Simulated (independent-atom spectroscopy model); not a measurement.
Calculated for a thin film: kinematic factor at the mean atomic weight, Rutherford cross section in the laboratory frame with L'Ecuyer screening, area = atoms × cross section. Energy loss, isotope splitting and nuclear resonances are left out, resolution is ideal, and atoms about as light as the ion give no peak. Conditions: 1 MeV ⁴He ions, scattering angle 150°.

Question: Which composition gives this spectrum?

```tsv
energy (keV)	relative intensity
681	31.0
762	27.0
828	100.0
```

In this model the signal per atom, relative to the largest, is 0.310 for the peak at 681, 0.540 for the peak at 762, 1.00 for the peak at 828.

A. K₆MnSe₄
B. K₂Mn₃Se
C. K₂MnSe₂
D. KMnSe₂

Answer: C. Assignments: 681 K, 762 Mn, 828 Se. Intensity over signal per atom gives K 31.0/0.310 ≈ 100, Mn 27.0/0.540 ≈ 50, Se 100.0/1.00 ≈ 100, in the ratio 2 : 1 : 2.
